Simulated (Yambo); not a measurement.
G0W0@PBEsol for AlH₃ (space group R-3c, No. 167) in Yambo. Reference settings: 4×4×4 Γ-centred k mesh, 143 bands and a 10 Ry block in the screening, 143 bands in G with the Bruneval-Gonze terminator, plasmon pole fitted at 27.2 eV. The PBEsol gap (0, 0.25, 0.25) → Γ on this mesh is 2.35 eV; G0W0 gaps are taken between the same points.

The settings were changed. The gap went from 4.26 eV to 4.21 eV, and the shift of the valence edge from -1.34 eV to -1.16 eV.

Problem. Which change was made?
(A) no random integration
(B) 8 Ry block
(C) no terminator
(D) pole fitted at 40 eV

Solution. A, no random integration. The others gave (gap, valence shift): pole fitted at 40 eV: 4.27, -1.39 eV; no terminator: 4.25, -1.29 eV; 8 Ry block: 4.22, -1.29 eV.

Geometry of the Materials Project entry, not relaxed at this level; primitive cell a = b = c = 4.6597 Å, α = β = γ = 56.45°.

A shift is the quasiparticle energy of the state minus its PBEsol energy.
